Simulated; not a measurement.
TiSi:
```xyz
2
Lattice="3.1001 0.0000 0.0000 0.0000 3.1001 0.0000 0.0000 0.0000 3.1001" Properties=species:S:1:pos:R:3 pbc="T T T"
Ti     0.0000     0.0000     0.0000
Si     1.5501     1.5501     1.5501
```

Relaxed with r²SCAN. Special points in fractions of this cell's reciprocal vectors: Γ (0.000, 0.000, 0.000); X (0.000, 0.500, 0.000); M (0.500, 0.500, 0.000); R (0.500, 0.500, 0.500).

### Question
List the band energies nearest the Fermi level at these points for r²SCAN (plane waves, PAW).

### Answer
In eV from the Fermi level; about four levels below and three above (degenerate sets whole), none deeper than 8.9 eV; points with the same levels are listed once.

```json
[
 {"k": "Γ", "below": "-1.75 -1.75", "above": "2.24 2.24 2.24"},
 {"k": "X", "below": "-6.76 -0.58 -0.33 -0.33", "above": "2.52 3.35 6.18"},
 {"k": "M", "below": "-7.88 -3.86 -3.86 -1.68", "above": "0.89 0.89 3.23"},
 {"k": "R", "below": "-4.61 -4.61 -4.61 -3.59", "above": "2.95 2.95 2.95"}
]
```

Space group Pm-3m (CsCl type). The cell is a constructed one: a structure type filled with these elements; neither database checked (COD, Materials Project) lists it. COD files the formula under space group No. 25. Its standing as an ambient phase is unchecked. Symmetry was held in the r²SCAN relaxation. At this level the phase is mechanically unstable. The run is not spin-polarised.

Potentials: the earlier of the program's two PAW sets. The files were generated under PBE; for other functionals the program regenerates the frozen cores, and for LDA and PBEsol the local potential too.
